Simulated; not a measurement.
Data:

PbI₂:
```
CELL_PARAMETERS angstrom
      4.67411     0.00000     0.00000
     -2.33705     4.04789     0.00000
      0.00000     0.00000    15.71613
ATOMIC_POSITIONS crystal
  Pb 0.33333 0.66667 0.00000
  Pb 0.66667 0.33333 0.50000
  I  0.33333 0.66667 0.38169
  I  0.66667 0.33333 0.88169
  I  0.00000 0.00000 0.61831
  I  0.00000 0.00000 0.11831
```

This is the PBE-relaxed structure.

All from the unnamed program at the PBE level (PAW), unless another level is named. Give the formation energy from the elements (no fitted shifts).

-0.67 eV/atom.

What about the smallest direct gap on the standard path?

2.56 eV.

Predict the hole effective mass.

1.1, 5.1, 5.9 mₑ (principal values).

What about the valence-band maximum?

on the K–Γ line, 74 % of the way from K.

Give the weight of the valence-edge state by species (Voronoi cells).

I 86 %, Pb 14 %.

Space group P6_3mc. The workflow started from an entry of the Crystallography Open Database (COD), which files this formula under 4 space groups. It is not the phase usual at ambient conditions (space group No. 164). The PBE relaxation kept the symmetry of its start; its stability against distortions is not shown here. The volume lies over 15 % above that of the usual cell of this phase: another minimum, or an error of the functional. A crystal of weakly bound layers computed without a dispersion correction: the cell and the soft elastic constants depend strongly on that. The references are the lowest solids computed at this level, not always the standard phases. Spin–orbit coupling is left out wherever it is not named.

Potentials: the later of the program's two PAW sets.
